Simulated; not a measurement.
Cs2AgBiBr6:
```cif
data_Ag4Bi4Br24Cs8
_chemical_formula_sum 'Bi4 Ag4 Cs8 Br24'
_space_group_name_H-M_alt 'Fm-3m'
_space_group_IT_number 225
_space_group_name_Hall '-F 4 2 3'
_cell_length_a 11.47795
_cell_length_b 11.47795
_cell_length_c 11.47795
_cell_angle_alpha 90.000
_cell_angle_beta 90.000
_cell_angle_gamma 90.000
loop_
_atom_site_label
_atom_site_type_symbol
_atom_site_symmetry_multiplicity
_atom_site_Wyckoff_symbol
_atom_site_fract_x
_atom_site_fract_y
_atom_site_fract_z
_atom_site_occupancy
Bi1 Bi 4 a 0.00000 0.00000 0.00000 1
Ag1 Ag 4 b 0.50000 0.50000 0.50000 1
Cs1 Cs 8 c 0.25000 0.25000 0.25000 1
Br1 Br 24 e 0.00000 0.00000 0.25135 1
```
(The calculation used a cell of 10 atoms; values per cell refer to that cell.)

Relaxed with PBE.

**Question.** Decompose the optical modes at the zone centre into irreducible representations, and say which are infrared and Raman allowed.

**Answer.** Point group m-3m: Γ_opt = A1g + Eg + T1g + 4T1u + 2T2g + T2u. Infrared: T1u. Raman: A1g, Eg, T2g.

**Question.** Assign frequencies (DFPT, the unnamed program at the PBE level (PAW); without the LO–TO term).

**Answer.** T1g 16i, T1u 29, T2g 29, T2u 38, T1u 48, T2g 63, T1u 85, Eg 118, T1u 126, A1g 160 cm⁻¹.

Symmetry was held in the PBE relaxation; phonons show weakly imaginary modes. The run is not spin-polarised. Spin–orbit coupling is left out wherever it is not named.

Potentials: the later of the program's two PAW sets.
